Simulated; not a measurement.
In PBE (plane waves, PAW), LiC₆ in the orthorhombic phase (Cmmm; C on 4i, C on 4i, C on 4i, Li on 2c) relaxes to a = 2.506 Å, b = 12.965 Å, c = 3.648 Å. C on 4i has 3 nearest neighbours from 1.43 Å (trigonal planar). Against the elements it lies at 39 meV/atom, with no fitted shifts.

Electronic character: metallic (no gap).

An equation-of-state fit gives a bulk modulus of 700 kbar.

The start of the workflow was typed in or built on a structure type; neither database checked (COD, Materials Project) lists it. Whether it is the stable phase at ambient conditions was not checked. The cell was relaxed with PBE under the symmetry of its start; whether a distortion lowers the energy is not shown. The references are the lowest solids computed at this level, not always the standard phases.

Potentials: the later of the program's two PAW sets.
